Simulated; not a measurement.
MoSe2 (2H-MoS2 type, space group P6_3/mmc)

```
MoSe2
1.0
    3.30541     0.00000     0.00000
   -1.65270     2.86257     0.00000
    0.00000     0.00000    13.09573
Mo Se
2 4
Cartesian
  0.00000   1.90838   3.27393
  1.65270   0.95419   9.82180
  0.00000   1.90838   8.16445
  1.65270   0.95419   1.61658
  1.65270   0.95419   4.93129
  0.00000   1.90838  11.47916
```

This relaxed cell (volume V₀) is scaled evenly in all directions, its shape held. The atoms relax within the cell's symmetry.

Calculation: r2SCAN+rVV10 (plane waves to 500 eV, PAW, scalar-relativistic). k mesh 11×11×3 (Γ-centred), Fermi-Dirac smearing 0.05 eV. Energies are smeared free energies. Compression counts positive. With the shape held, the modulus is that of even scaling; a crystal free to change shape is softer. MoSe2 is run without spin polarisation. MoSe2 was relaxed with its symmetry unable to fall. ΔE is measured from the relaxed starting cell.

| V (Å³/atom) | ΔE (meV/atom) |
|---|---|
| 19.413 | 15.9 |
| 19.723 | 8.7 |
| 20.032 | 3.7 |
| 20.342 | 0.9 |
| 20.652 | 0.0 |
| 20.962 | 0.9 |
| 21.271 | 3.4 |
| 21.581 | 7.5 |
| 21.891 | withheld |

### Question
Fit a third-order Birch-Murnaghan form (E₀, V₀, B₀, B₀′ free) to the given rows and predict ΔE at V = 21.891.

### Answer
Least squares on the 8 given rows: ΔE = E₀ + (9V₀B₀/16)·y²·[2 + (B₀′ − 4)y], y = (V₀/V)^(2/3) − 1, with V₀ = 20.648 Å³/atom, B₀ = 61.76 GPa (160.2 GPa = 1 eV/Å³; the term in eV is multiplied by 1000), B₀′ = 4.39, E₀ = -0.01 meV/atom; root-mean-square residual 0.02 meV/atom. At 21.891 the fit gives 13.0 meV/atom; the calculation gives 12.9 meV/atom, so the extrapolation is off by 0.1 (+0.8 %). For the pressure the fit gives -3.18 GPa against the computed -3.17 GPa.

(A scan under strain: stresses follow from slopes of the energy per volume, elastic moduli from its curvatures.)
